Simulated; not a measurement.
NaInSe2 (space group R-3m)

```yaml
crystal:
  lattice:
    - [1.98533, 1.14623, 6.96547]
    - [-1.98533, 1.14623, 6.96547]
    - [0.00000, -2.29246, 6.96547]
  atoms:
    - { symbol: Na, position: [0.50000, 0.50000, 0.50000] }
    - { symbol: In, position: [0.00000, 0.00000, 0.00000] }
    - { symbol: Se, position: [0.74032, 0.74032, 0.74032] }
    - { symbol: Se, position: [0.25968, 0.25968, 0.25968] }
```

The slice is a (-1 1 0 4) plane (indices of the conventional cell) through the point (0.740, 0.740, 0.740) (fractional), spanned by u = [1 0 -1] and v = [1 -1 1] in vectors of this cell: u (3.97 Å) and v (8.34 Å, at 90° to u). It covers one period; positions are fractions (u, v).

Level of theory: PBEsol (plane waves to 420 eV, PAW, scalar-relativistic). k mesh 10×10×10. These are valence fields of a PAW run, semicore shells included where kept as valence: close to a nucleus they are smooth pseudo fields. NaInSe2 was relaxed with its symmetry unable to fall.

Predict the map of the electrostatic potential energy of an electron, from the cell's mean on the slice.


| v \ u | 0.00 | 0.09 | 0.18 | 0.27 | 0.36 | 0.45 | 0.55 | 0.64 | 0.73 | 0.82 | 0.91 |
|---|---|---|---|---|---|---|---|---|---|---|---|
| 0.88 | <-3.0 | -1.3 | 1.2 | -0.4 | <-3.0 | x | x | <-3.0 | -0.4 | 1.2 | -1.3 |
| 0.75 | 5.4 | 4.5 | 0.4 | x | x | x | x | x | x | 0.4 | 4.5 |
| 0.62 | x | x | <-3.0 | 1.6 | 1.2 | -0.6 | -0.6 | 1.2 | 1.6 | <-3.0 | x |
| 0.50 | x | x | x | 0.8 | 5.1 | 5.9 | 5.9 | 5.1 | 0.8 | x | x |
| 0.38 | 4.6 | 4.7 | 4.4 | 3.2 | 0.8 | x | x | 0.8 | 3.2 | 4.4 | 4.7 |
| 0.25 | 5.8 | 5.3 | 3.4 | x | x | x | x | x | x | 3.4 | 5.3 |
| 0.12 | <-3.0 | -0.8 | 2.6 | 4.0 | 3.7 | 3.1 | 3.1 | 3.7 | 4.0 | 2.6 | -0.8 |
| 0.00 | x | x | x | -1.6 | 4.7 | 5.7 | 5.7 | 4.7 | -1.6 | x | x |

Values: electrostatic potential energy of an electron, from the cell's mean, in eV. Points within 1 Å of a nucleus are blanked (x), as the pseudised field means little there. Values under -3 eV are set to -3. The zero, the cell's mean, hangs on the PAW cores.
